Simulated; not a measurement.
Given:

MgBeS2:
Space group P3m1 (No. 156); a = 3.682 Å, b = 3.682 Å, c = 6.192 Å, α = 90.00°, β = 90.00°, γ = 120.00°

| atom | site | symmetry | x | y | z |
|---|---|---|---|---|---|
| Be | 1b | 3m. | 0.3333 | 0.6667 | 0.0093 |
| S | 1b | 3m. | 0.3333 | 0.6667 | 0.3445 |
| Mg | 1c | 3m. | 0.6667 | 0.3333 | 0.5108 |
| S | 1c | 3m. | 0.6667 | 0.3333 | 0.9054 |

This is the PBEsol-relaxed structure.

**Question.** All from the unnamed program at the PBEsol level (PAW), unless another level is named. Predict the electronic dielectric constant ε∞ (DFPT).

**Answer.** 4.78 (xx = yy), 4.87 (zz).

**Question.** Next, the Born charges (a third of the trace)?

**Answer.** Be +1.76, S -1.84 to -1.81, Mg +1.89 e.

**Question.** And the static dielectric constant ε0 (ions relaxed, cell fixed)?

**Answer.** 8.06 (xx = yy), 7.30 (zz).

The start of the workflow was typed in or built on a structure type; neither database checked (COD, Materials Project) lists it. Its standing as an ambient phase is unchecked. The cell was relaxed with PBEsol under the symmetry of its start; its stability against distortions is not shown here. The volume moved by 19 % from the start of the relaxation.

Potentials: the earlier of the program's two PAW sets. The files were generated under PBE; for other functionals the program regenerates the frozen cores, and for LDA and PBEsol the local potential too.
